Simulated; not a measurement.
CaS (rock salt)

```xyz
2
Lattice="0.0000 2.8479 2.8479 2.8479 0.0000 2.8479 2.8479 2.8479 0.0000" Properties=species:S:1:pos:R:3 pbc="T T T"
Ca     0.0000     0.0000     0.0000
S      2.8479     2.8479     2.8479
```

The slice is a {110} plane (indices of the conventional cell) through the point (0.000, 0.000, 0.000) (fractional), spanned by u = [100] and v = [1 -1 -1] in vectors of this cell: u (4.03 Å) and v (5.70 Å, at 90° to u). It covers one period; positions are fractions (u, v).

The numbers are results of r2SCAN (plane waves to 500 eV, PAW, scalar-relativistic), not measurements. k mesh 10×10×10. Near the nuclei the fields are pseudised (PAW); where an atom keeps semicore shells as valence, they peak there. CaS was relaxed with its symmetry unable to fall.

**Question.** Sketch the electron localisation function (ELF) on this plane as a map.

**Answer.** 
```
v \ u  0.00  0.13  0.26  0.39  0.52  0.65  0.78  0.91
-----  ----  ----  ----  ----  ----  ----  ----  ----
0.88   0.83  0.67  0.03  0.03  0.04  0.02  0.14  0.78
0.75   0.30  0.29  0.18  0.04  0.03  0.06  0.24  0.29
0.62   0.84  0.86  0.78  0.29  0.05  0.53  0.83  0.86
0.50      x  0.67  0.85  0.44  0.07  0.68  0.87     x
0.38   0.84  0.86  0.78  0.29  0.05  0.53  0.83  0.86
0.25   0.30  0.29  0.18  0.04  0.03  0.06  0.24  0.29
0.12   0.83  0.67  0.03  0.03  0.04  0.02  0.14  0.78
0.00      x  0.86  0.27  0.03  0.06  0.02  0.68     x
```

Values: electron localisation function (ELF). Points within 0.5 Å of a nucleus are blanked (x), as the pseudised field means little there.
